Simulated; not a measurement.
Problem. K₂Se (anti-fluorite, Fm-3m) is relaxed with the unnamed program at the PBEsol level (PAW). What lattice parameters of the conventional cell result?

Solution. a = 7.611 Å.

Problem. Is it a metal or does it have a gap at this level?

Solution. A gap of 2.11 eV, indirect.

The workflow started from a Materials Project entry (that database holds measured and hypothetical structures alike); the Crystallography Open Database files this formula in space group No. 225, but the cells were not matched. Its standing as an ambient phase is unchecked. The PBEsol relaxation kept the symmetry of its start; whether a distortion lowers the energy is not shown. Scalar-relativistic: spin–orbit coupling is off unless named, which matters more the heavier the elements.

Potentials: the later of the program's two PAW sets.
